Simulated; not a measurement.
A run. Input:

Input:
```yaml
crystal:
  lattice:
    - [2.6069486009, -4.1123640303, 0.0]
    - [2.6069486009, 4.1123640303, 0.0]
    - [0.0, 0.0, 3.9544135464]
  atoms:
    - { symbol: La, position: [0.0, 0.0, 0.0] }
    - { symbol: Si, position: [0.5, 0.5, 0.5] }
    - { symbol: Ni, position: [0.3423669477, 0.6576330523, 0.0] }
    - { symbol: Ni, position: [0.6576330523, 0.3423669477, 0.0] }
    - { symbol: Ni, position: [0.5, 0.0, 0.5] }
    - { symbol: Ni, position: [0.0, 0.5, 0.5] }
kpoints:
  mp_grid: { grid: [9, 9, 10] }
  band_path:
    path:
      - [[0.0, 0.0, 0.0], [-0.5, 0.5, 0.0], [-0.3504666317, 0.6495333683, 0.0]]  # Γ-Y-C_0
      - [[0.3504666317, 0.3504666317, 0.0], [0.0, 0.0, 0.0], [0.0, 0.0, 0.5], [0.3504666317, 0.3504666317, 0.5]]  # Σ_0-Γ-Z-A_0
      - [[-0.3504666317, 0.6495333683, 0.5], [-0.5, 0.5, 0.5], [-0.5, 0.5, 0.0]]  # E_0-T-Y
      - [[0.0, 0.0, 0.0], [0.0, 0.5, 0.0], [0.0, 0.5, 0.5], [0.0, 0.0, 0.5], [-0.5, 0.5, 0.5]]  # Γ-S-R-Z-T
    npoints: 10
hamiltonian:
  xc: r2scan
  pseudopotentials: { kind: paw }
scf:
  n_extra_bands: 12
  convergence: { dr2_threshold: 0.0000000001 }
  occupations: { method: gaussian, width: 0.05 }
checkpoint: { write: metal.run }
output:
  forces: true
  stress: true
  eigenvalues: true
  cutoff_correction: 700 eV
  dos:
    e_range: [-15.0, 12.0]
    de: 0.05
    nscf_kmesh: { grid: [14, 14, 16] }
    projected: { site_lists: { cell: [La, Ni, Si] } }
```

Output (shortened):

```
La: projections on atomic orbitals take those of the free atom [Kr 4d10] 4f0 5s2 5p6 5d1 6s2, of charge +0.00 (hamiltonian.pseudopotentials.projection_atoms) …
Pseudopotential: La, paw, valence charge 11
Pseudopotential: Si, paw, valence charge 4
Pseudopotential: Ni, paw, valence charge 18
Functional definition: r2SCAN
Crystal: 6 atoms, lattice volume = 84.788 Å³
Basis set: ecut = 500 eV, 2149 PW (Γ), exchange–correlation on 144×144×120 points (64 copies of the dense FFT grid, shifted against one another)
Bands: 56, of which v1, the nominal top of the filled ones, is band 44 counted from 1 (43 counted from 0)
Symmetry: 8 space group operations
Space group: Cmmm (ITA 65), of the structure as read, at distance tolerance 4.4e-5 Å
k-points: 150 of 810
SCF iter   1: F=—  HF=-30287.716568 eV  |F-HF|=—  |Δ(HF+E_count)|=         —  Δρ=3.93e-2  dr2=1.17e0  dr2_τ=1.93e-1  ethr=1.77e-3  ⟨swp⟩=5.3  Hψ=30950  notcnv=0  defer=101
preconditioner: auto → Kerker (q_TF=auto, 2.740 Å⁻¹)
SCF iter   2: F=—  HF=-30288.018809 eV  |F-HF|=—  |Δ(HF+E_count)|=   3.02e-1  Δρ=3.40e-2  dr2=5.11e-1  dr2_τ=8.69e-3  ethr=1.34e-3  ⟨swp⟩=3.0  Hψ=14726  notcnv=0  defer=999
SCF iter   3: F=—  HF=-30287.946342 eV  |F-HF|=—  |Δ(HF+E_count)|=   7.25e-2  Δρ=1.36e-2  dr2=1.77e-1  dr2_τ=3.84e-4  ethr=5.88e-4  ⟨swp⟩=3.0  Hψ=11974  notcnv=0  defer=999
SCF iter   4: F=—  HF=-30287.934332 eV  |F-HF|=—  |Δ(HF+E_count)|=   1.20e-2  Δρ=1.41e-2  dr2=1.33e-1  dr2_τ=5.78e-4  ethr=2.03e-4  ⟨swp⟩=2.3  Hψ=10757  notcnv=0  defer=994
SCF iter   5: F=—  HF=-30287.925188 eV  |F-HF|=—  |Δ(HF+E_count)|=   9.14e-3  Δρ=6.19e-3  dr2=1.70e-2  dr2_τ=1.55e-4  ethr=1.53e-4  ⟨swp⟩=2.3  Hψ=9897  notcnv=0  defer=994
SCF iter   6: F=—  HF=-30287.927022 eV  |F-HF|=—  |Δ(HF+E_count)|=   1.83e-3  Δρ=2.86e-3  dr2=9.01e-3  dr2_τ=2.73e-5  ethr=1.95e-5  ⟨swp⟩=2.0  Hψ=13773  notcnv=0  defer=994
SCF iter   7: F=—  HF=-30287.926799 eV  |F-HF|=—  |Δ(HF+E_count)|=   2.23e-4  Δρ=2.89e-3  dr2=6.44e-3  dr2_τ=2.21e-5  ethr=1.04e-5  ⟨swp⟩=1.1  Hψ=7419  notcnv=0  defer=994
SCF iter   8: F=—  HF=-30287.926430 eV  |F-HF|=—  |Δ(HF+E_count)|=   3.70e-4  Δρ=1.68e-3  dr2=1.95e-3  dr2_τ=8.22e-6  ethr=7.40e-6  ⟨swp⟩=1.0  Hψ=7409  notcnv=0  defer=994
SCF iter  17: F=-30287.926248 eV  HF=-30287.926248 eV  |F-HF|=7.28e-12  |Δ(HF+E_count)|=  1.09e-11  Δρ=1.69e-7  dr2=2.49e-11  dr2_τ=1.78e-13  ethr=1.00e-12  ⟨swp⟩=9.3  Hψ=40770  notcnv=0
SCF 1 converged in 17 iterations: F = -30287.926248 eV  dr2 = 2.49e-11
NSCF: frozen V_eff on 114 k-points
NSCF: frozen V_eff on 513 k-points
SCF converged after 17 iterations
Free energy (F): -30287.926248 eV
Harris-Foulkes:  -30287.926248 eV  (|F-HF|=7.28e-12)
Internal energy: -30287.921452 eV  (E = F + TS)
E sigma→0 (E₀):  -30287.923850 eV
Entropy (-TS):   -0.004796 eV (-0.799 meV/atom)
Estimated correction to a cutoff of 700 eV: -0.011071 eV
Fermi energy:    15.915636 eV
--- Per-component energies (eV) ---
  E_band       = -1334.442896
  E_kinetic    = 1377.130453
  E_local      = -17751.260550  (includes V_loc(G=0)·N_el)
  E_nonlocal   = 2688.020847
  E_hartree    = 7658.995981
  E_xc         = -502.037356
  E_vxc        = -683.486642  (∫ρ·V_xc dr)
  E_paw        = -12544.861667  (= ΣΔE_a)
  E_vpaw       = -2328.370034  (= ΣTr[D̂ρ^β])
  E_aug_tail   = 0.000908  (compensation charges beyond the density's cutoff)
  E_vtau       = 45.529636  (kinetic-family band-sum trace: ∫τ·v_τ [+ j·A + Jᵃ·Aᵃ] dr)
  E_ewald      = -11212.701874
  E_core_change = -1.208195  (= ΣΔE_core)
  E_smearing   = -0.004796  (= −TS)
  E_closure    =  0.000000  (closes the sum)
  Σ components = -30287.926248   (vs F -30287.926248, Δ=0.00e0)
  [band-id]    e_kinetic+e_local+e_nonlocal+2·e_hartree+e_vxc+e_vpaw+e_augmentation_tail+e_vtau = -1334.443420   (vs E_band -1334.442896, Δ=-5.24e-4)
--- Forces (eV/Å), atoms counted from 1 ---
  atom   1  La     0.00000000     0.00000000     0.00000000
  atom   2  Si     0.00000000     0.00000000     0.00000000
  atom   3  Ni     0.00000000    -0.00002815     0.00000000
  atom   4  Ni     0.00000000     0.00002815     0.00000000
  atom   5  Ni     0.00000000     0.00000000     0.00000000
  atom   6  Ni     0.00000000     0.00000000     0.00000000
  max |Σ_I F_I| component: 0.0 eV/Å
--- Stress (GPa, compression-positive) ---
       -0.010460       0.000000       0.000000
        0.000000      -0.002828       0.000000
        0.000000       0.000000      -0.011842
  P = ⅓ Tr σ = -0.0084 GPa (-0.084 kbar)
--- Band table (eV; the first three rows and the last of 150) ---
  k-point 0: bands = ["-90.8322", "-90.8225", "-90.7877", "-90.7870", "-49.8807", "-49.8800", "-49.8462", "-49.8426", "-49.7107", "-49.7095", "-49.7035", "-49.6846", "-49.6607", "-49.6584", "-49.6413", "-49.6291", "-17.0070", "-0.6069", "-0.5450", "-0.2505", …
  k-point 1: bands = ["-90.8318", "-90.8225", "-90.7880", "-90.7870", "-49.8890", "-49.8775", "-49.8458", "-49.8343", "-49.7147", "-49.7126", "-49.7030", "-49.6841", "-49.6612", "-49.6582", "-49.6373", "-49.6296", "-17.0029", "-0.5988", "-0.5401", "-0.3186", …
  k-point 2: bands = ["-90.8310", "-90.8225", "-90.7889", "-90.7870", "-49.9035", "-49.8706", "-49.8445", "-49.8197", "-49.7236", "-49.7209", "-49.7017", "-49.6830", "-49.6625", "-49.6579", "-49.6312", "-49.6283", "-16.9921", "-0.5774", "-0.5274", "-0.4895", …
  k-point 149: bands = ["-90.8287", "-90.8225", "-90.7905", "-90.7878", "-49.9296", "-49.8440", "-49.8412", "-49.7978", "-49.7424", "-49.7343", "-49.7062", "-49.6974", "-49.6568", "-49.6535", "-49.6320", "-49.6132", "-16.9559", "-0.8259", "-0.6259", …
```

Cost: about 9 core-minutes (a rough figure) on shared cores.

The workflow started from a Materials Project entry (that database holds measured and hypothetical structures alike); the Crystallography Open Database copy checked does not list it. Its standing as an ambient phase is unchecked. The cell was relaxed with r²SCAN under the symmetry of its start; its stability against distortions is not shown here. No spin polarisation was allowed. Scalar-relativistic: spin–orbit coupling is off unless named, which matters more the heavier the elements.

Potentials: the later of the program's two PAW sets.

The program is a plane-wave DFT code.
